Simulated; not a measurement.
A plane-wave DFT run (scalar-relativistic PAW potentials unless the input names others): input and command.

```yaml
crystal:
  lattice:
    - [4.1658779093, 0.0, 0.0]
    - [-2.0829389547, 4.6634561236, 0.0]
    - [0.0, 0.0, 20.5781885099]
  atoms:
    - { symbol: O, position: [0.6867031267, 0.3734062534, 0.3644635676] }
    - { symbol: O, position: [0.3908178168, 0.7816356336, 0.4101434061] }
    - { symbol: Ti, position: [0.8812129489, 0.7624258978, 0.4114431807] }
    - { symbol: Ti, position: [0.5984228409, 0.1968456818, 0.4526185809] }
    - { symbol: O, position: [0.0795330658, 0.1590661317, 0.4577520573] }
    - { symbol: Ti, position: [0.28005469, 0.5601093801, 0.5] }
    - { symbol: O, position: [0.4805763142, 0.9611526285, 0.5422479427] }
    - { symbol: Ti, position: [0.9616865392, 0.9233730783, 0.5473814191] }
    - { symbol: Ti, position: [0.6788964312, 0.3577928623, 0.5885568193] }
    - { symbol: O, position: [0.1692915633, 0.3385831266, 0.5898565939] }
    - { symbol: O, position: [0.8734062534, 0.7468125068, 0.6355364324] }
basis:
  ecutwfc: 420
kpoints:
  mp_grid: { grid: [9, 8, 1], kspacing: 0.3 }
hamiltonian:
  xc: pbe
scf:
  occupations: { method: gaussian, width: 0.1 }
  max_iter: 60
output:
  forces: true
  eigenvalues: true
  stress: true
efield:
  axis: 3
  dipole_correction: true
  ramp_width: 0.04
```

```bash
dft run input.yaml --threads 1 --pin off --max-ram 2560MiB --backend cpu --events-out ev --progress --plain --runs-dir out
```

Question: Will this input run?

Answer: The program refuses it, because of a mesh typed together with a spacing (kpoints.mp_grid.kspacing: not typed → 0.3). Without that key it is accepted.

Abridged log:
```
Error: invalid value for `kpoints.mp_grid.kspacing`: mutually exclusive with `grid` — set one or the other
```